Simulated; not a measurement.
MnS:
```yaml
crystal:
  lattice:
    - [1.83075, 1.05698, 5.94446]
    - [-1.83075, 1.05698, 5.94446]
    - [0.00000, -2.11397, 5.94446]
  atoms:
    - { symbol: Mn, position: [0.00000, 0.00000, 0.00000], spin: 4.5 }
    - { symbol: S, position: [0.75000, 0.75000, 0.75000] }
    - { symbol: Mn, position: [0.50000, 0.50000, 0.50000], spin: -4.5 }
    - { symbol: S, position: [0.25000, 0.25000, 0.25000] }
```

Relaxed with r²SCAN. Independent-particle spectrum: no excitons, no local fields, no scissors shift; 0.1 eV broadening; ε₁ of the summed bands alone.

Question: Tabulate the dielectric function from DFT-r²SCAN with PAW potentials.

Answer: 

```csv
E (eV),ε₁ xx,ε₂ xx,ε₁ zz,ε₂ zz
0.0,8.50,0.00,8.18,0.00
0.3,8.54,0.00,8.21,0.00
0.6,8.65,0.00,8.30,0.00
0.9,8.86,0.00,8.46,0.00
1.2,9.18,0.00,8.70,0.00
1.5,9.69,0.00,9.04,0.00
1.8,10.51,0.00,9.54,0.00
2.1,12.29,0.03,10.32,0.01
2.4,16.04,4.29,11.64,0.32
2.7,9.21,7.43,13.26,1.34
3.0,9.06,4.52,15.00,3.98
3.3,12.17,4.94,16.43,8.55
3.6,13.57,9.53,11.96,12.21
3.9,8.42,12.86,6.46,11.23
4.2,4.20,11.37,6.70,10.28
4.5,1.75,9.89,3.47,11.95
4.8,2.05,6.53,3.83,8.68
5.1,3.21,6.10,3.95,8.37
5.4,3.82,6.06,3.87,9.50
5.7,4.21,5.92,2.83,8.92
6.0,6.43,9.17,2.63,10.64
6.3,1.97,10.16,-1.37,10.16
6.6,0.35,8.43,-1.78,7.22
6.9,0.17,7.30,-1.58,6.13
7.2,-0.05,7.78,-0.87,5.44
7.5,-1.02,6.33,-0.44,5.03
7.8,-1.06,5.65,-0.79,4.82
8.1,-0.78,4.80,-0.35,4.32
8.4,-0.51,4.69,-0.37,4.06
8.7,-0.66,4.09,-0.11,4.03
9.0,-0.25,4.17,-0.08,4.33
9.3,0.04,3.92,-0.16,4.18
9.6,0.01,4.31,-0.41,3.84
9.9,-0.02,4.66,-0.46,3.91
10.2,-1.03,4.66,-0.36,3.20
10.5,-1.06,4.41,0.30,3.98
10.8,-1.19,4.07,-0.16,4.79
11.1,-1.56,3.62,-1.32,4.33
11.4,-1.43,3.42,-1.52,3.74
11.7,-1.59,3.28,-1.83,3.40
12.0,-1.91,2.94,-1.76,3.01
```

Question: From ε at 2.4 eV (xx: 16.04 + 4.29i), find n, k, the normal reflectivity and the absorption coefficient.

Answer: n = 4.04, k = 0.531, R = 37 %, α = 2kE/ħc = 130000 cm⁻¹.

With all bands, ε∞ without local fields is 8.62 (xx = yy), 8.30 (zz).

Space group R-3m (nearly rock salt). The cell lies within 0.08 Å of space group Fm-3m (rock salt), so the lower symmetry may be a remainder of the relaxation or due to the spin order. The r²SCAN relaxation kept the symmetry of its start, as lowered by the spin order. Spin order of the final state: antiferromagnetic, chosen from 3 collinear starts compared on coarse meshes (ties went to the first, and starts can fall back to one state), not a proven ground state. Other orbital occupations within this spin state were not tried. No Hubbard U is applied.

Potentials: the later of the program's two PAW sets.
